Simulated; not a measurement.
Starting cell, ZnGeP$_{2}$ (chalcopyrite):

```yaml
crystal:
  lattice:
    - [-2.74995, 2.74995, 5.42220]
    - [2.74995, -2.74995, 5.42220]
    - [2.74995, 2.74995, -5.42220]
  atoms:
    - { symbol: Zn, position: [0.75000, 0.25000, 0.50000] }
    - { symbol: Zn, position: [0.00000, 0.00000, 0.00000] }
    - { symbol: Ge, position: [0.25000, 0.75000, 0.50000] }
    - { symbol: Ge, position: [0.50000, 0.50000, 0.00000] }
    - { symbol: P, position: [0.12838, 0.12500, 0.50338] }
    - { symbol: P, position: [0.62162, 0.62500, 0.49662] }
    - { symbol: P, position: [0.37500, 0.87162, 0.99662] }
    - { symbol: P, position: [0.87500, 0.37838, 0.00338] }
```

The atoms are displaced by Q × the pattern below (from a DFPT mode at Γ, largest move 1; Q in Å), at fixed cell.

```json
[
 {"atom": "Zn1", "x": "0.000", "y": "0.000", "z": "0.203"},
 {"atom": "Zn2", "x": "0.000", "y": "0.000", "z": "-0.203"},
 {"atom": "Ge3", "x": "0.000", "y": "0.000", "z": "-0.321"},
 {"atom": "Ge4", "x": "0.000", "y": "0.000", "z": "0.321"},
 {"atom": "P5", "x": "0.000", "y": "-1.000", "z": "0.000"},
 {"atom": "P6", "x": "0.000", "y": "1.000", "z": "0.000"},
 {"atom": "P7", "x": "-1.000", "y": "0.000", "z": "0.000"},
 {"atom": "P8", "x": "1.000", "y": "0.000", "z": "0.000"}
]
```

Method: PBE (plane waves to 420 eV, PAW, scalar-relativistic). k mesh 9×9×9 (Γ-centred), Fermi-Dirac smearing 0.05 eV. Relaxed ZnGeP2 has the space group of a phase filed in the COD or a table of measured cells, and wasn't matched to it further. ZnGeP2 was relaxed with its symmetry unable to fall.

| Q (Å) | −dE/dQ from forces (eV/Å) |
|---|---|
| -0.100 | 7.009 |
| -0.083 | 5.844 |
| -0.067 | 4.678 |
| -0.050 | 3.510 |
| -0.033 | 2.340 |
| -0.017 | 1.171 |
| 0.000 | 0.000 |
| 0.017 | -1.171 |
| 0.033 | -2.340 |
| 0.050 | -3.510 |
| 0.067 | -4.678 |
| 0.083 | -5.844 |
| 0.100 | -7.009 |

**Question.** What harmonic wavenumber does the curvature at Q = 0 give?

**Answer.** 364 cm⁻¹. E″ = 70.24 eV/Å², M = Σ mᵢ|uᵢ|² = 144.2 u, ν̃ = 521.5·√(|E″|/M).

(A displaced cell: forces are minus the slopes of the energy, force constants its curvatures, and phonons follow from these.)
